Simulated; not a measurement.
hypothetical WGe (rock salt)

```xyz
4
Lattice="0.0000 5.1216 5.1216 2.5608 2.5608 5.1216 2.5608 2.5608 0.0000" Properties=species:S:1:pos:R:3 pbc="T T T"
Ge     0.0000     0.0000     0.0000
Ge     2.5608     5.1216     2.5608
W      2.5608     2.5608     2.5608
W      2.5608     5.1216     5.1216
```

The atoms are displaced by Q × the pattern below (from a DFPT mode at X = (0.5, 0.5, 0.0), largest move 1; Q in Å), at fixed cell. (q is in reciprocal vectors of the primitive cell; the cell shown is doubled to hold the pattern.)

```json
[
 {"atom": "Ge1", "x": "0.000", "y": "0.000", "z": "0.828"},
 {"atom": "Ge2", "x": "0.000", "y": "0.000", "z": "-0.828"},
 {"atom": "W3", "x": "0.000", "y": "0.000", "z": "1.000"},
 {"atom": "W4", "x": "0.000", "y": "0.000", "z": "-1.000"}
]
```

The numbers are results of r2SCAN (plane waves to 500 eV, PAW, scalar-relativistic), not measurements. k mesh 16×16×16 (Γ-centred), Fermi-Dirac smearing 0.05 eV. With partly filled bands, energies and forces of such displacements shift with the k mesh and the smearing. Spin-orbit coupling is left out, though W is heavy. WGe is run without spin polarisation. WGe was placed on the rocksalt prototype; in this space group it isn't among the measured cells at hand, so it is a hypothetical phase, unless it forms under other conditions. WGe was relaxed with its symmetry unable to fall.

| Q (Å) | −dE/dQ from forces (eV/Å) |
|---|---|
| -0.660 | 0.669 |
| -0.550 | -1.066 |
| -0.440 | -3.509 |
| -0.330 | -3.966 |
| -0.220 | -3.817 |
| -0.110 | -2.878 |
| 0.000 | 0.000 |
| 0.110 | 2.878 |
| 0.220 | 3.817 |
| 0.330 | 3.966 |
| 0.440 | 3.509 |
| 0.550 | 1.066 |
| 0.660 | -0.669 |

### Question
What harmonic wavenumber does the curvature at Q = 0 give?

### Answer
130i cm⁻¹. E″ = -29.10 eV/Å², M = Σ mᵢ|uᵢ|² = 467.3 u, ν̃ = 521.5·√(|E″|/M), imaginary since E″ < 0.

(For displaced atoms, the force is minus the slope of the energy, and its curvature is a force constant, which sets phonon frequencies.)
